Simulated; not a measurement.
ScB2Sb3 and its competing phases

Computed with an electronic-structure code, DFT PBE, scalar-relativistic, plane waves, PAW. Settings: cutoff 420 eV, Γ-centred meshes spaced at most about 0.3 Å⁻¹, and about 0.25 Å⁻¹ or finer for metals (2π included), Gaussian smearing. No spin polarisation.

Formation energies are uncorrected and refer to the elements' standard structures at the same level.

All energies are static (0 K, no zero-point motion). Spin–orbit coupling, which can matter for Sb, is left out.

The competitors are the elements and 5 reference phases of this chemical system (from databases or known types, among them ScB12, ScB2), relaxed at the same level; some compounds that the Crystallography Open Database lists aren't among them, so the margin is a lower bound.

The candidate was reached from: NaH2Pd3 type (Cmmm).

```cif
data_structure
_symmetry_space_group_name_H-M 'Cmmm'
_symmetry_Int_Tables_number 65
_cell_length_a 6.7453
_cell_length_b 9.9676
_cell_length_c 3.4703
_cell_angle_alpha 90.000
_cell_angle_beta 90.000
_cell_angle_gamma 90.000
_cell_volume 233.32
loop_
_atom_site_label
_atom_site_type_symbol
_atom_site_symmetry_multiplicity
_atom_site_Wyckoff_symbol
_atom_site_fract_x
_atom_site_fract_y
_atom_site_fract_z
_atom_site_occupancy
Sc1 Sc 2 b 0.50000 0.00000 0.00000 1
B1 B 4 i 0.50000 0.24655 0.00000 1
Sb1 Sb 2 a 0.00000 0.00000 0.00000 1
Sb2 Sb 4 f 0.25000 0.75000 0.50000 1
```

The lowest competing mixture at this composition:

| phase | space group | source | share of atoms | ΔE_f (eV/atom) |
| --- | --- | --- | --- | --- |
| Sb | - | element | 0.5000 | -0.0015 |
| ScB2 | P6/mmm (No. 191) | COD | 0.5000 | -0.843 |

The lowest database cell of Sb (-0.0015) lies slightly below the reference, hence the non-zero entry.

Problem. What are the hull's energy here, the candidate's formation energy and its margin?

Solution. The hull lies at -0.422 eV/atom, the weighted sum of the last column. The candidate has 0.551 eV/atom, which is at least 0.97 eV/atom above it. The candidate matches no cell in the subsets of the Crystallography Open Database and the Materials Project at hand. A phase this far over the hull is unlikely to be made. Shaken at random and relaxed again it fell by 158 meV/atom, so it probably isn't a firm minimum.
